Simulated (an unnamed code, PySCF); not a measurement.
Question: Name substances whose values fall in all of these windows: highest occupied level -8.2 to -5.5 eV (B3LYP/def2-TZVPD, PySCF); atomisation energy 460 to 670 kcal/mol (CCSD(T)/CBS(cc-pV(Q+d)Z,cc-pV(5+d)Z) + [CCSDT(Q) - CCSD(T)]/cc-pV(D+d)Z + core + X2C, the unnamed code); orbital gap 5.5 to 7.1 eV (B3LYP/def2-TZVPD, PySCF).

Answer: This is not unique; one that fits is 

```json
[
 {"substance": "H3BOS2 (SMILES OB(S)S)", "highest occupied level": "-7.23 eV", "atomisation energy": "606.2 kcal/mol", "orbital gap": "6.23 eV", "conditions": "gas phase, geometry TPSSh-D3(BJ)/def2-SVP; electronic, to ground-state atoms. No spin-orbit coupling"}
]
```

Stability and synthesis are not judged here.
